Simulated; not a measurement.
Data:

Cr₂O₃:
```yaml
crystal:
  lattice:
    - [2.47203, 1.42723, 4.54719]
    - [-2.47203, 1.42723, 4.54719]
    - [0.00000, -2.85446, 4.54719]
  atoms:
    - { symbol: Cr, position: [0.65313, 0.65313, 0.65313] }
    - { symbol: Cr, position: [0.34687, 0.34687, 0.34687] }
    - { symbol: Cr, position: [0.84687, 0.84687, 0.84687] }
    - { symbol: Cr, position: [0.15313, 0.15313, 0.15313] }
    - { symbol: O, position: [0.05744, 0.75000, 0.44256] }
    - { symbol: O, position: [0.94256, 0.25000, 0.55744] }
    - { symbol: O, position: [0.75000, 0.44256, 0.05744] }
    - { symbol: O, position: [0.25000, 0.55744, 0.94256] }
    - { symbol: O, position: [0.44256, 0.05744, 0.75000] }
    - { symbol: O, position: [0.55744, 0.94256, 0.25000] }
```

This is the r²SCAN-relaxed structure. The run started spin-polarised and ended antiferromagnetic.

Q: All from r²SCAN in a plane-wave PAW code, unless another level is named. Give the electron effective mass.

A: 2.0, 2.2, 3.8 mₑ (principal values).

Q: Predict the weight of the conduction-edge state by species (Voronoi cells).

A: Cr 83 %, O 17 %.

Q: What about the weight of the valence-edge state by species (Voronoi cells)?

A: Cr 75 %, O 25 %.

Space group R-3c (corundum). The cell was relaxed with r²SCAN under the symmetry of its start, as lowered by the spin order. Spin order of the final state: antiferromagnetic, chosen from 5 collinear starts compared on coarse meshes (ties went to the first, and starts can fall back to one state), not a proven ground state. Textbook magnetic order: antiferromagnetic. Other orbital occupations within this spin state were not tried. No Hubbard U is applied.

Potentials: the later of the program's two PAW sets.

Edges and masses are those of Kohn–Sham bands, whose gap is no quasiparticle gap.
